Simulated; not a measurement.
Values for one crystal, relaxed and computed with PBEsol in a plane-wave PAW code; other levels are named.

```yaml
volume_per_atom: 10.22 Å³
band_gap: 3.07 eV (indirect)
Young's modulus: 159 GPa
Bulk modulus (Birch–Murnaghan fit): 184 GPa
valence_band_maximum: off the standard path, at k = (0.276, 0.188, -0.240)
debye_temperature_from_the_elastic_constants: 516 K
Elastic constants (relaxed ions, GPa): C11 = 336, C12 = 173, C13 = 115, C14 = 19.6, C33 = 260, C44 = 38.3, C15 = 5.8
```

Question: Which compound is it?
(A) LaCuSeO, P4/nmm (La on 2c, Cu on 2b, Se on 2c, O on 2a)
(B) TiZnO3, R-3 (Ti on 6c, Zn on 6c, O on 18f)
(C) YOF, P4/nmm (Y on 2c, O on 2b, F on 2a)
(D) TaNO, P2_1/c (Ta on 4e, N on 4e, O on 4e)

Answer: B, TiZnO3, R-3 (Ti on 6c, Zn on 6c, O on 18f)

The workflow started from a Materials Project entry (that database holds measured and hypothetical structures alike); the Crystallography Open Database copy checked does not list it. Its standing as an ambient phase is unchecked. The cell was relaxed with PBEsol under the symmetry of its start; its stability against distortions is not shown here. The run is not spin-polarised.

Potentials: the later of the program's two PAW sets.
